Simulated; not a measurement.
YN (rock salt, space group No. 225) under volume change, DFT-r²SCAN with PAW potentials, scaled uniformly.

| V (Å³/atom) | E − E(relaxed) (meV/atom) | P (GPa) | gap on the k-mesh (eV) |
|---|---|---|---|
| 13.349 | 73.8 | 19.44 | 0.40 |
| 13.789 | 31.0 | 11.92 | 0.47 |
| 14.229 | 7.3 | 5.49 | 0.53 |
| 14.669 | 0.0 | -0.01 | 0.58 |
| 15.109 | 6.7 | -4.72 | 0.63 |
| 15.549 | 25.3 | -8.76 | 0.67 |
| 15.990 | 54.2 | -12.21 | 0.70 |

Q: What does a third-order Birch–Murnaghan fit give for V₀, B₀ and B′?

A: V₀ = 14.67 Å³/atom, B₀ = 169 GPa, B′ = 4.2.

Q: How does the gap respond to pressure near equilibrium?

A: dE_g/d ln V ≈ 1.7 eV, so dE_g/dP = −(dE_g/d ln V)/B₀ ≈ -9.9 meV/GPa (for the gap sampled on this mesh).

Space group Fm-3m (rock salt). The cell was relaxed with r²SCAN under the symmetry of its start. The run is not spin-polarised. Spin–orbit coupling is left out wherever it is not named.

Potentials: the earlier of the program's two PAW sets. The files were generated under PBE; for other functionals the program regenerates the frozen cores, and for LDA and PBEsol the local potential too.
